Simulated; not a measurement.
# Te3Ru and its competing phases

All numbers below come from DFT PBE, scalar-relativistic, plane waves, PAW. All cells share a 420 eV cutoff and Γ-centred k meshes spaced at most about 0.3 Å⁻¹ (about 0.25 or finer for metals, 2π included). No spin polarisation.

Energies over the elements count from the elements' standard structures at the same level, with no fitted energy shifts.

These are static total energies at zero pressure. Spin–orbit coupling, which can matter for Te, is left out. The reference form of Te is held partly by dispersion forces, which this level lacks.

The competitors are the elements and 1 reference phase of this chemical system (from databases or known types: Te2Ru), relaxed at the same level; other known phases may be missing.

The candidate was reached from: Zr3O type (R-3c).

```cif
data_structure
_symmetry_space_group_name_H-M 'R-3c:H'
_symmetry_Int_Tables_number 167
_cell_length_a 6.6275
_cell_length_b 6.6275
_cell_length_c 15.9532
_cell_angle_alpha 90.000
_cell_angle_beta 90.000
_cell_angle_gamma 120.000
_cell_volume 606.85
loop_
_atom_site_label
_atom_site_type_symbol
_atom_site_symmetry_multiplicity
_atom_site_Wyckoff_symbol
_atom_site_fract_x
_atom_site_fract_y
_atom_site_fract_z
_atom_site_occupancy
Te1 Te 18 e 0.98021 0.33333 0.08333 1
Ru1 Ru 6 b 0.33333 0.66667 0.16667 1
```

Problem. Is it stable, and against what?

Solution. Not stable. Its formation energy is -0.120 eV/atom. The lowest competing mixture at this composition is this:

```
phase    space group             source  share of atoms  ΔE_f (eV/atom)
   Te              -            element          0.2500           0.000
Te2Ru  Pnnm (No. 58)  Materials Project          0.7500          -0.311
```

The mixture lies at -0.233 eV/atom, and the candidate lies 113 meV/atom above it. The candidate matches no cell in the subsets of the Crystallography Open Database and the Materials Project at hand. It is metastable at best. Whether it is a true minimum wasn't tested by phonons.
